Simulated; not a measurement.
MgCN$_{2}$:
```cif
data_C3Mg3N6
_chemical_formula_sum 'Mg3 C3 N6'
_space_group_name_H-M_alt 'R-3m :H'
_space_group_IT_number 166
_space_group_name_Hall '-R 3 2"'
_cell_length_a 3.26122
_cell_length_b 3.26122
_cell_length_c 14.14616
_cell_angle_alpha 90.000
_cell_angle_beta 90.000
_cell_angle_gamma 120.000
loop_
_atom_site_label
_atom_site_type_symbol
_atom_site_symmetry_multiplicity
_atom_site_Wyckoff_symbol
_atom_site_fract_x
_atom_site_fract_y
_atom_site_fract_z
_atom_site_occupancy
Mg1 Mg 3 a 0.00000 0.00000 0.00000 1
C1 C 3 b 0.00000 0.00000 0.50000 1
N1 N 6 c 0.00000 0.00000 0.41310 1
```
(The calculation used a cell of 4 atoms; values per cell refer to that cell.)

Relaxed at zero pressure with PBEsol in a plane-wave PAW code.

Question: The volume is raised by 6 % and shape and atoms relax at that volume. What pressure results, and how do the axes share the change?

Answer: -4.8 GPa; a 2.6 %, b 2.6 %, c 0.6 %; the energy rises by 10 meV/atom.

Question: The gap sampled on the k-mesh is 3.67 eV before. And after?

Answer: 3.75 eV.

Question: Give the new structure.

Answer: 
Space group R-3m, hexagonal axes (No. 166); a = 3.3474 Å, b = 3.3474 Å, c = 14.2329 Å, α = 90.00°, β = 90.00°, γ = 120.00°

```tsv
atom	site	symmetry	x	y	z
Mg	3a	-3m	0.0000	0.0000	0.0000
C	3b	-3m	0.0000	0.0000	0.5000
N	6c	3m	0.0000	0.0000	0.4133
```

The phase is kept; no other phase was compared at this pressure.

The first step of the workflow began from a Materials Project structure, measured or hypothetical; the Crystallography Open Database copy checked does not list it. Its standing as an ambient phase is unchecked. The cell was relaxed with PBEsol under the symmetry of its start; of distortions, only those at the zone centre were tested.

Potentials: the later of the program's two PAW sets.
